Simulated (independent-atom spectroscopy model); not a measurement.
Calculated: specular X-ray reflectivity by Parratt recursion with Névot-Croce roughness and Henke factors; no beam divergence or background; θ is the grazing angle of incidence, not 2θ. Photon energy 8047.8 eV (λ = 1.5406 Å).

**Question.** A film of Co lies on GaAs (density 5.32 g/cm³, roughness 0.26 nm). What thickness, density and surface roughness give this curve?

| θ (°) | log₁₀ R |
| --- | --- |
| 0.07 | -0.02 |
| 0.09 | -0.03 |
| 0.11 | -0.04 |
| 0.13 | -0.04 |
| 0.15 | -0.05 |
| 0.17 | -0.06 |
| 0.19 | -0.07 |
| 0.21 | -0.08 |
| 0.23 | -0.09 |
| 0.25 | -0.11 |
| 0.27 | -0.12 |
| 0.29 | -0.14 |
| 0.31 | -0.17 |
| 0.33 | -0.20 |
| 0.35 | -0.25 |
| 0.37 | -0.35 |
| 0.39 | -0.50 |
| 0.41 | -0.69 |
| 0.43 | -0.86 |
| 0.45 | -1.03 |
| 0.47 | -1.13 |
| 0.49 | -1.28 |
| 0.51 | -1.38 |
| 0.53 | -1.44 |
| 0.55 | -1.61 |
| 0.57 | -1.63 |
| 0.59 | -1.70 |
| 0.61 | -1.87 |
| 0.63 | -1.86 |
| 0.65 | -1.89 |
| 0.67 | -2.08 |
| 0.69 | -2.09 |
| 0.71 | -2.06 |
| 0.73 | -2.23 |
| 0.75 | -2.32 |
| 0.77 | -2.22 |
| 0.79 | -2.32 |
| 0.81 | -2.52 |
| 0.83 | -2.43 |
| 0.85 | -2.41 |
| 0.87 | -2.61 |
| 0.89 | -2.68 |
| 0.91 | -2.54 |
| 0.93 | -2.63 |
| 0.95 | -2.85 |
| 0.97 | -2.77 |
| 0.99 | -2.68 |
| 1.01 | -2.86 |
| 1.03 | -3.02 |
| 1.05 | -2.85 |
| 1.07 | -2.85 |
| 1.09 | -3.08 |
| 1.11 | -3.12 |
| 1.13 | -2.95 |
| 1.15 | -3.02 |
| 1.17 | -3.28 |
| 1.19 | -3.19 |
| 1.21 | -3.05 |
| 1.23 | -3.21 |
| 1.25 | -3.43 |

**Answer.** The curve was made with thickness 55.8 nm, density 8.37 g/cm³ and roughness 0.2 nm. In a fit the fringe spacing fixes the thickness, the fringe contrast, and the critical angle where the film's is the higher one, the density, and the decay at high angle the roughness. Three successive clear minima on this grid, from 1.03° to 1.17°, give λ/(2Δsin θ) ≈ 63 nm without a refraction correction.
